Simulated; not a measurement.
NaH:
```
CELL_PARAMETERS angstrom
      0.00000     2.41604     2.41604
      2.41604     0.00000     2.41604
      2.41604     2.41604     0.00000
ATOMIC_POSITIONS crystal
  Na 0.00000 0.00000 0.00000
  H  0.50000 0.50000 0.50000
```

Relaxed with PBE.

Question: Decompose the optical modes at the zone centre into irreducible representations, and say which are infrared and Raman allowed.

Answer: Point group m-3m: Γ_opt = T1u. Infrared: T1u. Raman: none.

Question: Assign frequencies (DFPT, PBE in a plane-wave PAW code; without the LO–TO term).

Answer: T1u 494 cm⁻¹.

Space group Fm-3m (rock salt). The cell was relaxed with PBE under the symmetry of its start; phonons on a q-mesh show no instability.

Potentials: the later of the program's two PAW sets.
